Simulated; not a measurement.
LiTaO3 (LiNbO3 type, space group R3c)

```
LiTaO3
1.0
    2.59590     1.49875     4.64067
   -2.59590     1.49875     4.64067
    0.00000    -2.99749     4.64067
Li Ta O
2 2 6
Direct
  0.70567   0.70567   0.70567
  0.20567   0.20567   0.20567
  0.98777   0.98777   0.98777
  0.48777   0.48777   0.48777
  0.62568   0.86923   0.26136
  0.86923   0.26136   0.62568
  0.26136   0.62568   0.86923
  0.76136   0.36923   0.12568
  0.36923   0.12568   0.76136
  0.12568   0.76136   0.36923
```

A phonon eigenvector at Γ is frozen into this cell: atom i moves by Q times the vector below, so Q is the largest atomic displacement, in Å. The cell is held.

```
atom       x       y       z
----  ------  ------  ------
Li1    0.000   0.000  -1.000
Li2    0.000   0.000  -1.000
Ta3    0.000   0.000  -0.216
Ta4    0.000   0.000  -0.216
O5    -0.048  -0.264   0.960
O6    -0.204   0.174   0.960
O7     0.253   0.090   0.960
O8     0.204   0.174   0.960
O9     0.048  -0.264   0.960
O10   -0.253   0.090   0.960
```

Computed with PBE (plane waves to 420 eV, PAW, scalar-relativistic). k mesh 8×8×8 (Γ-centred), Fermi-Dirac smearing 0.05 eV. E stands for the smeared free energy. LiTaO3 is run without spin polarisation. LiTaO3 was relaxed with its symmetry unable to fall. Spin-orbit coupling is left out, though Ta is heavy. The zero of ΔE is the undisplaced structure.

The scan covers Q from -0.100 to 0.100 Å in 13 points.

### Question
Is the energy the same for displacements of ±0.100 Å, and if not, which side lies higher?

### Answer
Not even: the positive side lies higher at ±0.100 Å.

### Question
Is this a single well or a double well?

### Answer
A single well with its minimum at or next to zero displacement.

### Question
What is the energy change at Q = 0.100 Å?

### Answer
119.5 meV/cell.

### Question
What harmonic wavenumber does the curvature at Q = 0 give?

### Answer
200 cm⁻¹.

(For displaced atoms, the force is minus the slope of the energy, and its curvature is a force constant, which sets phonon frequencies.)
